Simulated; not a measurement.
AlN (rock salt, Fm-3m), a = b = c = 4.045 Å, α = β = γ = 90.00°; the cell used has 2 atoms.

Relaxed with PBEsol.

Give the optical modes at the zone centre with their infrared activity from DFPT, PBEsol (plane waves, PAW).

Transverse frequencies, without the LO–TO term; a row sums one degenerate level.

```json
[
 {"ω (cm⁻¹)": "463", "degeneracy": "3", "IR ((D/Å)²/amu)": "66.19", "activity": "IR", "symmetry": "T1u"}
]
```

How high does the top mode go among those that the LO–TO term moves?

874 cm⁻¹ for q along x.

This is a known high-pressure phase of the composition, computed here at zero pressure and temperature. The PBEsol relaxation kept the symmetry of its start; phonons on a q-mesh show no instability.

Potentials: the later of the program's two PAW sets.
